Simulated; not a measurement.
Computed with an electronic-structure code, DFT PBE, scalar-relativistic, plane waves, PAW. All cells share a 420 eV cutoff and Γ-centred k meshes spaced at most about 0.3 Å⁻¹ (about 0.25 or finer for metals, 2π included). No spin polarisation.

These are static total energies at zero pressure.

Two relaxed structures of Ti₂GeSe:

A.

```xyz
8
Lattice="3.9787 0.0000 0.0000 -1.9893 3.4457 0.0000 0.0000 0.0000 14.0076" Properties=species:S:1:pos:R:3 pbc="T T T"
Ti    0.0000    2.2971    1.1235
Ti    1.9893    1.1485    8.1273
Ti    0.0000    2.2971    5.8803
Ti    1.9893    1.1485   12.8841
Ge    0.0000    0.0000    0.0000
Ge    0.0000    0.0000    7.0038
Se    0.0000    2.2971    3.5019
Se    1.9893    1.1485   10.5057
```

B.

```xyz
4
Lattice="3.6815 0.0000 0.0000 0.0000 3.6815 0.0000 0.0000 0.0000 5.2095" Properties=species:S:1:pos:R:3 pbc="T T T"
Ti    0.0000    0.0000    2.6047
Ti    1.8407    1.8407    0.0000
Ge    0.0000    0.0000    0.0000
Se    1.8407    1.8407    2.6047
```

Problem. Which form is favoured at zero pressure, and by what margin per atom?

Solution. B is lower, by 0.38 eV/atom. A has space group P6_3/mmc (No. 194), 24.0 Å³/atom and no gap on its mesh; B has space group P4/mmm (No. 123), 17.7 Å³/atom and no gap. Counting Ge or Se atoms around Ti (for each partner element, those within 1.25 times its shortest distance or 1.15 times the sum of covalent radii, where it is the nearest in units of that sum or under 1.3), A has Ti 4 and B has Ti 6. The denser one is the lower, and pressure would at first widen the difference. In A, Ti has 1 Se at 2.38 Å and 3 Ge at 2.56 Å; Ge is surrounded by 6 Ti at 2.56 Å; Se is surrounded by 2 Ti at 2.38 Å. In B, Ti on its first site has 4 Se at 2.60 Å and 2 Ge at 2.60 Å; around Ge lie 6 Ti at 2.60 Å; Se has 6 Ti at 2.60 Å; 1 more site not described. Both come from invented guesses.

Cells relaxed within their symmetry can be saddle points.
